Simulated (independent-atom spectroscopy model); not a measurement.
Calculated for a thin film: kinematic factor at the mean atomic weight, Rutherford cross section in the laboratory frame with L'Ecuyer screening, area = atoms × cross section. Energy loss, isotope splitting and nuclear resonances are left out, resolution is ideal, and atoms about as light as the ion give no peak. Conditions: 3 MeV ⁷Li ions, scattering angle 170°.

Q: Which composition gives this spectrum?

```
energy (keV)  relative intensity
        1862                15.3
        2372                49.7
        2558               100.0
```

In this model the signal per atom, relative to the largest, is 0.153 for the peak at 1862, 0.497 for the peak at 2372, 1.00 for the peak at 2558.

A. LuNiSn
B. LuNi₄Sn
C. Lu₆Ni₂Sn
D. LuNiSn₄

A: A. Assignments: 1862 Ni, 2372 Sn, 2558 Lu. Intensity over signal per atom gives Ni 15.3/0.153 ≈ 100, Sn 49.7/0.497 ≈ 100, Lu 100.0/1.00 ≈ 100, in the ratio 1 : 1 : 1.
